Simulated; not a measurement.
Ir (bcc (W type), Im-3m), a = 3.076 Å, b = 3.076 Å, c = 3.076 Å, α = 90.00°, β = 90.00°, γ = 90.00°; the cell used has 1 atom.

This is the PBEsol-relaxed structure.

**Question.** All from PBEsol in a plane-wave PAW code, unless another level is named. Estimate the bulk modulus (Birch–Murnaghan fit).

**Answer.** 343 GPa.

**Question.** Next, the elastic constants (relaxed ions, GPa)?

**Answer.** C11 = -70.9, C12 = 553, C44 = 184.

The start of the workflow was typed in or built on a structure type; neither database checked (COD, Materials Project) lists it. It is not the phase usual at ambient conditions (space group No. 225). The cell was relaxed with PBEsol under the symmetry of its start. At this level the phase is mechanically unstable. The run is not spin-polarised. As this level gives no gap, shear constants depend on the k-mesh and smearing (Fermi–Dirac, 0.1 eV here). On the denser mesh and wider smearing of the elastic run this cell carries a stress of 0.6 GPa. Spin–orbit coupling is left out wherever it is not named.

Potentials: the earlier of the program's two PAW sets. The files were generated under PBE; for other functionals the program regenerates the frozen cores, and for LDA and PBEsol the local potential too.
